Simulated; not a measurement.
Input:

Input:
```yaml
crystal:
  lattice:
    - [2.6068835049, -4.1135019158, 0.0]
    - [2.6068835049, 4.1135019158, 0.0]
    - [0.0, 0.0, 3.9554668255]
  atoms:
    - { symbol: La, position: [0.0, 0.0, 0.0] }
    - { symbol: Si, position: [0.5, 0.5, 0.5] }
    - { symbol: Ni, position: [0.3422963913, 0.6577036087, 0.0] }
    - { symbol: Ni, position: [0.6577036087, 0.3422963913, 0.0] }
    - { symbol: Ni, position: [0.5, 0.0, 0.5] }
    - { symbol: Ni, position: [0.0, 0.5, 0.5] }
kpoints:
  mp_grid: { grid: [9, 9, 10] }
  band_path:
    path:
      - [[0.0, 0.0, 0.0], [-0.5, 0.5, 0.0], [-0.3504060423, 0.6495939577, 0.0]]  # Γ-Y-C_0
      - [[0.3504060423, 0.3504060423, 0.0], [0.0, 0.0, 0.0], [0.0, 0.0, 0.5], [0.3504060423, 0.3504060423, 0.5]]  # Σ_0-Γ-Z-A_0
      - [[-0.3504060423, 0.6495939577, 0.5], [-0.5, 0.5, 0.5], [-0.5, 0.5, 0.0]]  # E_0-T-Y
      - [[0.0, 0.0, 0.0], [0.0, 0.5, 0.0], [0.0, 0.5, 0.5], [0.0, 0.0, 0.5], [-0.5, 0.5, 0.5]]  # Γ-S-R-Z-T
    npoints: 10
hamiltonian:
  xc: r2scan
  pseudopotentials: { paw: { folder: ./paw }, kind: paw }
scf:
  n_extra_bands: 12
  convergence: { dr2_threshold: 0.0000000001 }
  occupations: { method: gaussian, width: 0.05 }
checkpoint: { write: metal.run }
output:
  forces: true
  stress: true
  eigenvalues: true
  cutoff_correction: 700 eV
  dos:
    e_range: [-15.0, 12.0]
    de: 0.05
    nscf_kmesh: { grid: [14, 14, 16] }
    projected: { site_lists: { cell: [La, Ni, Si] } }
```

Output (shortened):

```
La: projections on atomic orbitals take those of the free atom [Kr 4d10] 4f0 5s2 5p6 5d1 6s2, of charge +0.00 (hamiltonian.pseudopotentials.projection_atoms) …
Pseudopotential: La, paw, valence charge 11
Pseudopotential: Si, paw, valence charge 4
Pseudopotential: Ni, paw, valence charge 18
Functional definition: r2SCAN
Crystal: 6 atoms, lattice volume = 84.832 Å³
Basis set: ecut = 500 eV, 2149 PW (Γ), exchange–correlation on 144×144×120 points (64 copies of the dense FFT grid, shifted against one another)
Bands: 56, of which v1, the nominal top of the filled ones, is band 44 counted from 1 (43 counted from 0)
Symmetry: 8 space group operations
Space group: Cmmm (ITA 65), of the structure as read, at distance tolerance 4.4e-5 Å
k-points: 150 of 810
iter 1 solved again at ethr=2.48e-3 eV; its pass at ethr=3.10e-3 eV (dr2=2.16e0 eV) is discarded
SCF iter   1: F=—  HF=-30287.996051 eV  |F-HF|=—  |Δ(HF+E_count)|=         —  Δρ=4.76e-2  dr2=2.15e0  dr2_τ=2.36e-1  ethr=2.48e-3  ⟨swp⟩=1.2  Hψ=41547  notcnv=0
preconditioner: auto → Kerker (q_TF=auto, 2.740 Å⁻¹)
SCF iter   2: F=—  HF=-30288.362791 eV  |F-HF|=—  |Δ(HF+E_count)|=   3.67e-1  Δρ=6.86e-2  dr2=2.73e0  dr2_τ=1.31e-2  ethr=2.47e-3  ⟨swp⟩=3.0  Hψ=15508  notcnv=0  defer=2
SCF iter   3: F=—  HF=-30288.283044 eV  |F-HF|=—  |Δ(HF+E_count)|=   7.97e-2  Δρ=5.14e-2  dr2=2.02e0  dr2_τ=4.97e-3  ethr=2.47e-3  ⟨swp⟩=3.0  Hψ=13632  notcnv=0  defer=960
SCF iter   4: F=—  HF=-30288.186154 eV  |F-HF|=—  |Δ(HF+E_count)|=   9.69e-2  Δρ=2.69e-2  dr2=6.25e-1  dr2_τ=4.31e-3  ethr=2.32e-3  ⟨swp⟩=2.0  Hψ=8301  notcnv=0  defer=971
SCF iter   5: F=—  HF=-30288.121244 eV  |F-HF|=—  |Δ(HF+E_count)|=   6.49e-2  Δρ=4.58e-3  dr2=3.64e-2  dr2_τ=6.98e-4  ethr=7.18e-4  ⟨swp⟩=2.9  Hψ=11066  notcnv=0  defer=977
SCF iter   6: F=—  HF=-30288.117474 eV  |F-HF|=—  |Δ(HF+E_count)|=   3.77e-3  Δρ=3.08e-3  dr2=1.06e-2  dr2_τ=1.55e-4  ethr=4.19e-5  ⟨swp⟩=2.1  Hψ=12470  notcnv=0  defer=988
SCF iter   7: F=—  HF=-30288.121404 eV  |F-HF|=—  |Δ(HF+E_count)|=   3.93e-3  Δρ=4.13e-3  dr2=1.04e-2  dr2_τ=5.30e-5  ethr=1.22e-5  ⟨swp⟩=2.0  Hψ=12006  notcnv=0  defer=988
SCF iter   8: F=—  HF=-30288.121023 eV  |F-HF|=—  |Δ(HF+E_count)|=   3.81e-4  Δρ=1.42e-3  dr2=1.74e-3  dr2_τ=9.78e-6  ethr=1.19e-5  ⟨swp⟩=2.0  Hψ=11162  notcnv=0  defer=988
SCF iter  18: F=-30288.121038 eV  HF=-30288.121038 eV  |F-HF|=3.64e-12  |Δ(HF+E_count)|=  2.91e-11  Δρ=9.58e-8  dr2=5.35e-12  dr2_τ=1.48e-13  ethr=1.00e-12  ⟨swp⟩=9.4  Hψ=38185  notcnv=0
SCF 1 converged in 18 iterations: F = -30288.121038 eV  dr2 = 5.35e-12
NSCF: frozen V_eff on 114 k-points
NSCF: frozen V_eff on 513 k-points
SCF converged after 18 iterations
Free energy (F): -30288.121038 eV
Harris-Foulkes:  -30288.121038 eV  (|F-HF|=3.64e-12)
Internal energy: -30288.116238 eV  (E = F + TS)
E sigma→0 (E₀):  -30288.118638 eV
Entropy (-TS):   -0.004800 eV (-0.800 meV/atom)
Estimated correction to a cutoff of 700 eV: -0.009547 eV
Fermi energy:    15.762901 eV
--- Per-component energies (eV) ---
  E_band       = -1347.665072
  E_kinetic    = 1600.345385
  E_local      = -14932.662393  (includes V_loc(G=0)·N_el)
  E_nonlocal   = -345.305420
  E_hartree    = 7872.694506
  E_xc         = -626.429919
  E_vxc        = -856.136337  (∫ρ·V_xc dr)
  E_paw        = -12645.136668  (= ΣΔE_a)
  E_vpaw       = -2613.301957  (= ΣTr[D̂ρ^β])
  E_aug_tail   = 0.001963  (compensation charges beyond the density's cutoff)
  E_vtau       = 54.004344  (kinetic-family band-sum trace: ∫τ·v_τ [+ j·A + Jᵃ·Aᵃ] dr)
  E_ewald      = -11210.415213
  E_core_change = -1.208480  (= ΣΔE_core)
  E_smearing   = -0.004800  (= −TS)
  E_closure    =  0.000000  (closes the sum)
  Σ components = -30288.121038   (vs F -30288.121038, Δ=0.00e0)
  [band-id]    e_kinetic+e_local+e_nonlocal+2·e_hartree+e_vxc+e_vpaw+e_augmentation_tail+e_vtau = -1347.665402   (vs E_band -1347.665072, Δ=-3.30e-4)
--- Forces (eV/Å), atoms counted from 1 ---
  atom   1  La     0.00000000     0.00000000     0.00000000
  atom   2  Si     0.00000000     0.00000000     0.00000000
  atom   3  Ni     0.00000000     0.00009109     0.00000000
  atom   4  Ni     0.00000000    -0.00009109     0.00000000
  atom   5  Ni     0.00000000     0.00000000     0.00000000
  atom   6  Ni     0.00000000     0.00000000     0.00000000
  max |Σ_I F_I| component: 6.94e-18 eV/Å
--- Stress (GPa, compression-positive) ---
        0.002832       0.000000       0.000000
        0.000000       0.001812       0.000000
        0.000000       0.000000       0.007319
  P = ⅓ Tr σ = 0.0040 GPa (0.040 kbar)
--- Band table (eV; the first three rows and the last of 150) ---
  k-point 0: bands = ["-91.0020", "-90.9927", "-90.9569", "-90.9561", "-50.0282", "-50.0278", "-49.9936", "-49.9900", "-49.8597", "-49.8575", "-49.8520", "-49.8333", "-49.8090", "-49.8069", "-49.7899", "-49.7776", "-17.1640", "-0.7592", "-0.6971", "-0.4034", …
  k-point 1: bands = ["-91.0017", "-90.9927", "-90.9572", "-90.9561", "-50.0365", "-50.0253", "-49.9931", "-49.9816", "-49.8637", "-49.8607", "-49.8515", "-49.8327", "-49.8095", "-49.8068", "-49.7859", "-49.7782", "-17.1599", "-0.7511", "-0.6923", "-0.4714", …
  k-point 2: bands = ["-91.0009", "-90.9927", "-90.9580", "-90.9561", "-50.0511", "-50.0183", "-49.9919", "-49.9670", "-49.8726", "-49.8692", "-49.8502", "-49.8315", "-49.8108", "-49.8065", "-49.7797", "-49.7770", "-17.1491", "-0.7297", "-0.6796", "-0.6419", …
  k-point 149: bands = ["-90.9988", "-90.9927", "-90.9595", "-90.9568", "-50.0771", "-49.9914", "-49.9885", "-49.9450", "-49.8914", "-49.8832", "-49.8542", "-49.8460", "-49.8054", "-49.8019", "-49.7806", "-49.7618", "-17.1132", "-0.9775", "-0.7778", …
```

Cost: roughly 7 core-minutes on shared cores.

The first step of the workflow began from a Materials Project structure, measured or hypothetical; the Crystallography Open Database copy checked does not list it. Its standing as an ambient phase is unchecked. The cell was relaxed with r²SCAN under the symmetry of its start; whether a distortion lowers the energy is not shown. No spin polarisation was allowed. Scalar-relativistic: spin–orbit coupling is off unless named, which matters more the heavier the elements.

Potentials: the earlier of the program's two PAW sets. The files were generated under PBE; for other functionals the program regenerates the frozen cores, and for LDA and PBEsol the local potential too.

The program is a plane-wave DFT code.
